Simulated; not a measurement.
Here is the system:

KF:
```
KF
1.0
    0.00000     2.58109     2.58109
    2.58109     0.00000     2.58109
    2.58109     2.58109     0.00000
K F
1 1
Direct
  0.00000   0.00000   0.00000
  0.50000   0.50000   0.50000
```

This is the LDA-relaxed structure.

Q: All from LDA in a plane-wave PAW code, unless another level is named. Give the static dielectric constant ε0 (ions relaxed, cell fixed).

A: 5.43.

Q: What about the electronic dielectric constant ε∞ (DFPT)?

A: 2.10.

Q: Give the Born charges (a third of the trace).

A: K +1.15, F -1.15 e.

Space group Fm-3m (rock salt). Symmetry was held in the LDA relaxation; phonons on a q-mesh show no instability.

Potentials: the later of the program's two PAW sets.
